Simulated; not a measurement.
hypothetical Ta (diamond)

```
CELL_PARAMETERS angstrom
      0.00000     3.05197     3.05197
      3.05197     0.00000     3.05197
      3.05197     3.05197     0.00000
ATOMIC_POSITIONS crystal
  Ta 0.75000 0.75000 0.75000
  Ta 0.50000 0.50000 0.50000
```

The slice is a {100} plane (indices of the conventional cell) through the point (0.750, 0.750, 0.750) (fractional), spanned by u = [100] and v = [0 1 -1] in vectors of this cell: u (4.32 Å) and v (4.32 Å, at 90° to u). It covers one period; positions are fractions (u, v).

These are PBE (plane waves to 420 eV, PAW, scalar-relativistic) values and carry that method's errors. k mesh 13×13×13. These are valence fields of a PAW run, semicore shells included where kept as valence: close to a nucleus they are smooth pseudo fields. Spin-orbit coupling is left out, though Ta is heavy. Ta is run without spin polarisation. Ta was placed on the diamond prototype; in this space group it isn't among the measured cells at hand, so it is a hypothetical phase, unless it forms under other conditions; the measured ambient cells at hand have space group No. 229. Ta was relaxed with its symmetry unable to fall.

Task: Predict the map of the electron localisation function (ELF) on the slice.

Result: 
```
|xxxx@@#=::=++=--:--=++=::=#@@xxx|
|xxxx@@*-::==+=--:--=+==::-*@@xxx|
|xxx@@#+:::-===-:::-===-:::+#@@xx|
|@@@@%*-..:-===-:::-===-:..-*%@@@|
|@@@#+-...:-==--:::--==-:...-+#@@|
|%#*+-...::-==--:::--==-::...-+*#|
|==-:....:-----:::::-----:....:-=|
|::::..:::----::...::----:::..:::|
|:::::::----:::.....:::----::::::|
|===-------:::.......:::-------==|
|++=====--:::...   ...:::--=====+|
|+++====--::..       ..::--====++|
|=====---::..         ..::---====|
|-------::...         ...::------|
|---:::::...           ...:::::--|
|::::::::...           ...:::::::|
|---:::::...           ...:::::--|
|-------::...         ...::------|
|=====---::..         ..::---====|
|+++====--::..       ..::--====++|
|++=====--:::...   ...:::--=====+|
|===-------:::.......:::-------==|
|:::::::----:::.....:::----::::::|
|::::..:::----::...::----:::..:::|
|==-:....:-----:::::-----:....:-=|
|%#*+-...::-==--:::--==-::...-+*#|
|@@@#+-...:-==--:::--==-:...-+#@@|
|@@@@%*-..:-===-:::-===-:..-*%@@@|
|xxx@@#+:::-===-:::-===-:::+#@@xx|
|xxxx@@*-::==+=--:--=+==::-*@@xxx|
|xxxx@@#=::=++=--:--=++=::=#@@xxx|
|xxxx@@%=::=++=--:--=++=::=%@@xxx|
```
Scale: ten equal steps from 0.08 (start of ' ') to 0.71 (end of '@'), in the order ' .:-=+*#%@'. Values: electron localisation function (ELF). The map has 32 points along u (one character each, u = 0 at the left) and 32 along v (v = 0 in the bottom row). Points within 0.5 Å of a nucleus are blanked (x), as the pseudised field means little there.
